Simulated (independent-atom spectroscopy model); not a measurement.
**SrEuZnWO₆: X-ray fluorescence**

Material: SrEuZnWO₆, density 7.427 g/cm³ (from a DFT-relaxed cell). Simulated primary fluorescence of a thick homogeneous sample (Sherman equation, xraylib cascade cross sections); no secondary enhancement or detector response. Only a fixed set of main lines is modelled (Kα, Kβ; from Sc Lℓ, Lη, Lα, Lβ1-4,6,15, Lγ1-3; from Gd Mα and Mβ, which are rough), and Siegbahn partners within 80 eV are merged at their weighted mean. Lines under 1 keV or 0.3 % are left out.

Input settings:

```yaml
task: "xrf"
elements: ["Sr", "Eu", "Zn", "W", "O"]
counts: [1, 1, 1, 1, 6]
density: 7.427   # g/cm^3
photon_energy: 40.0   # keV
incidence_angle: 45   # deg
take_off_angle: 45   # deg
```

Conditions: 40 keV photons, incidence 45°, take-off 45° from the surface.

```csv
energy (keV),assignment,relative intensity,depth (μm)
1.773,"W Mα1,2",0.31,0.46
5.843,"Eu Lα1,2",4.0,3.8
6.438,Eu Lβ4,0.98,4.9
6.457,Eu Lβ1,3.3,4.9
6.571,Eu Lβ3,1.5,5.1
6.844,"Eu Lβ2,15",0.99,5.7
7.387,W Lℓ,0.83,4.8
7.484,Eu Lγ1,0.58,5.0
7.784,"Eu Lγ2,3",0.55,4.7
8.391,"W Lα1,2",19.1,5.2
8.631,"Zn Kα1,2",17.2,5.6
8.724,W Lη,0.39,5.7
9.525,W Lβ4,4.1,7.1
9.572,"Zn Kβ1,3",3.0,7.1
9.672,W Lβ1,15.9,6.2
9.819,W Lβ3,4.6,6.4
9.960,"W Lβ2,15",4.3,6.6
11.285,W Lγ1,3.3,6.8
11.646,"W Lγ2,3",2.1,6.4
14.142,"Sr Kα1,2",100.0,9.5
15.832,"Sr Kβ1,3",20.7,12
16.085,Sr Kβ2,2.8,13
```

The depth is the 1/e sampling depth of each line in this geometry.

Question: How do the shares of the listed intensity compare with the atomic fractions?

Answer: Sr: 58.7 % of the intensity, 10.0 % of the atoms; W: 26.1 % of the intensity, 10.0 % of the atoms; Zn: 9.6 % of the intensity, 10.0 % of the atoms; Eu: 5.7 % of the intensity, 10.0 % of the atoms. Excitation, fluorescence yield and absorption in the matrix differ from line to line. No peak is listed for O (not excited, outside the range or under the cut).
